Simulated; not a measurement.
CaTiO3 (R-3c) was relaxed and computed twice (plane waves, PAW), once with PBE and once with PBEsol.

```tsv
	run 1	run 2
cell	a = 5.464 Å, b = 5.464 Å, c = 13.301 Å, α = 90.00°, β = 90.00°, γ = 120.00°	a = b = 5.409 Å, c = 13.129 Å, α = β = 90.00°, γ = 120.00°
gap (eV)	2.34	2.35
ΔH_f (eV/atom)	-3.11	-3.19
B₀ by P(V) fit (GPa)	173	187
```

### Question
Which run used which functional?

### Answer
Run 1 is PBE, run 2 is PBEsol.

Typed or built starts, not in the databases checked: CaTiO3, R-3c (Ca on 6a, Ti on 6b, O on 18e). Began spin-polarised and lost the moments: CaTiO3, R-3c (Ca on 6a, Ti on 6b, O on 18e) with PBE; CaTiO3, R-3c (Ca on 6a, Ti on 6b, O on 18e) with PBEsol. Unstable at this level: CaTiO3, R-3c (Ca on 6a, Ti on 6b, O on 18e) with PBEsol. All cells were relaxed under the symmetry of their starts (and spin orders); stability against distortions was not tested throughout.

Potentials: the earlier of the program's two PAW sets. The files were generated under PBE; for other functionals the program regenerates the frozen cores, and for LDA and PBEsol the local potential too.

The program is a plane-wave DFT code.

Formation energies count from the lowest solids of the elements computed at the same level, not from gases.
